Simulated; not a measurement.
CeCo2Ge2: computed property card

CeCo$_{2}$Ge$_{2}$:
```
CeCo2Ge2
1.0
   -2.07232     2.07232     4.81268
    2.07232    -2.07232     4.81268
    2.07232     2.07232    -4.81268
Ce Co Ge
1 2 2
Direct
  0.00000   0.00000   0.00000
  0.75000   0.25000   0.50000
  0.25000   0.75000   0.50000
  0.63601   0.63601   0.00000
  0.36399   0.36399   0.00000
```
The run is spin-polarised; directions of the spins, atom by atom: ↓ ↑ ↑ 0 0.

Space group I4/mmm (No. 139); conventional cell a = b = 4.1446 Å, c = 9.6254 Å, α = β = γ = 90.00°.

Method: r²SCAN (plane waves, PAW). Structure relaxed to zero pressure with the same functional. Other levels are named where they apply.

**Cell and energy**

```json
{
 "volume_per_atom": "16.53 Å³",
 "density": "8.10 g/cm³",
 "Formation energy from the elements (no fitted shifts)": "-0.54 eV/atom"
}
```

**Electronic structure**

```json
{
  "electronic_character": "metallic (no gap)",
  "Density of states at the Fermi level": "0.79 states/eV per atom (mean over ±0.08 eV)"
}
```

**Magnetism**

```json
{
 "magnetic_order": "ferrimagnetic",
 "net_moment": "0.20 μB per atom"
}
```

The first step of the workflow began from a Materials Project structure, measured or hypothetical; the Crystallography Open Database copy checked does not list it. Whether it is the stable phase at ambient conditions was not checked. The r²SCAN relaxation kept the symmetry of its start, which this spin order does not lower; whether a distortion lowers the energy is not shown. Magnetic state: ferrimagnetic, the only order run, not a proven ground state. The 4f shell is in the valence, and the state reached may lie above the lowest one. Other orbital occupations within this spin state were not tried. No Hubbard U is applied. The references for the formation energy are fcc Ce run without spin polarisation, ferromagnetic fcc Co (not the standard hcp phase) and diamond-type Ge; a magnetic state of Ce, if lower, would make the formation energy less negative. Spin–orbit coupling is left out wherever it is not named.

Potentials: the later of the program's two PAW sets.
